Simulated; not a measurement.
**Coordination and ³³S quadrupole coupling in YMgCrS₄**

Cell: a Materials Project structure (computed, not necessarily an observed phase).

Space group Imma (No. 74); a = 7.5026, b = 7.6516, c = 10.6867 Å.

| site | Wyckoff | site symmetry | x | y | z |
| --- | --- | --- | --- | --- | --- |
| Y | 4b | 2/m.. | 0.5000 | 0.0000 | 0.0000 |
| Mg | 4e | mm2 | 0.0000 | 0.2500 | 0.1237 |
| Cr | 4d | .2/m. | 0.2500 | 0.2500 | 0.7500 |
| S7 | 8h | m.. | 0.5000 | 0.4655 | 0.7456 |
| S8 | 8i | .m. | 0.7500 | 0.2500 | 0.5206 |

One atom of each set is listed; the run and its k-mesh use a cell of 14 atoms with edges of 7.57, 7.57, 7.57 Å.

All values are calculated (DFT, PBE, plane waves and PAW, scalar-relativistic, collinear spin, 420 eV cutoff, Γ-centred 5×5×5 k-points, Fermi–Dirac smearing 0.02 eV), not measured. Start moments as typed (μB): 3 on each Cr, none on the rest.

Q(³³S) = -69.40 mb.

Question: Order the S environments from the weakest to the strongest quadrupole coupling.
A. S8: 1 Mg at 2.43 Å, 1 Cr at 2.45 Å, 2 Y at 2.69 Å
B. S7: 2 Cr at 2.50 Å, 1 Mg at 2.54 Å, 1 Y at 2.73 Å

Answer: A (11.3 MHz, η = 0.46), B (13.0 MHz, η = 0.02).

Like point charges on the first shell alone (each adding as 1/d³) would put S8 above S7: the covalent part of each bond and the atoms beyond the first shell count as well.

Without spin–orbit coupling (the program notes it for Y) the gradients can shift by some per cent, and by up to a factor of two, as the program warns. All moments are parallel here, as the start or the cell imposes; many such compounds order antiparallel, where fields and spin densities carried over to other atoms largely cancel. The magnetic order is the one that the run reached from its start moments, not necessarily the measured one.

Run time: the run behind this (14 atoms in its input) took 2.1 min of wall time on one thread of Intel Xeon Platinum 8259CL (Skylake/Cascade Lake), with a peak memory of 1.3 GiB. Launch command: `dft run input.yaml --threads 1 --pin off --max-ram 3072MiB --backend cpu --events-out ev --progress --plain --runs-dir out`. The host was shared, so the time is rough. The program was a development build.
